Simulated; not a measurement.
CoAs$_{3}$:
```
CELL_PARAMETERS angstrom
     -4.13224     4.13224     4.13224
      4.13224    -4.13224     4.13224
      4.13224     4.13224    -4.13224
ATOMIC_POSITIONS crystal
  Co 0.50000 0.00000 0.00000
  Co 0.00000 0.50000 0.00000
  Co 0.50000 0.50000 0.50000
  Co 0.00000 0.00000 0.50000
  As 0.49307 0.34134 0.15172
  As 0.50693 0.65866 0.84828
  As 0.18962 0.34134 0.84828
  As 0.81038 0.65866 0.15172
  As 0.15172 0.49307 0.34134
  As 0.84828 0.50693 0.65866
  As 0.84828 0.18962 0.34134
  As 0.15172 0.81038 0.65866
  As 0.34134 0.15172 0.49307
  As 0.65866 0.84828 0.50693
  As 0.34134 0.84828 0.18962
  As 0.65866 0.15172 0.81038
```

Relaxed with PBE. Special points in fractions of this cell's reciprocal vectors: Γ (0.000, 0.000, 0.000); H (0.500, -0.500, 0.500); N (0.000, 0.000, 0.500); P (0.250, 0.250, 0.250).

Problem. List the band energies nearest the Fermi level at these points for DFT-PBE with PAW potentials.

Solution. In eV from the Fermi level; about four levels below and three above (degenerate sets whole), none deeper than 8.9 eV; points with the same levels are listed once.

```json
[
 {"k": "Γ", "below": "-1.44 -1.44 -1.18 -1.18 -0.95", "above": "0.02 0.02 0.02"},
 {"k": "H", "below": "-1.70 -1.56 -1.56 -1.56", "above": "0.39 0.39 0.39"},
 {"k": "N", "below": "-1.20 -1.07 -1.06 -0.98", "above": "0.49 0.67 1.02"},
 {"k": "P", "below": "-1.05 -1.05 -1.05 -0.79", "above": "0.54 1.15 1.15 1.15"}
]
```

Space group Im-3. The first step of the workflow began from a Materials Project structure, measured or hypothetical; the Crystallography Open Database files this formula in space group No. 204, but the cells were not matched. Its standing as an ambient phase is unchecked. The cell was relaxed with PBE under the symmetry of its start; its stability against distortions is not shown here. The run is not spin-polarised. The Fermi level of a semimetal is unsure by some 0.05 eV on such meshes. Spin–orbit coupling is left out wherever it is not named.

Potentials: the later of the program's two PAW sets.
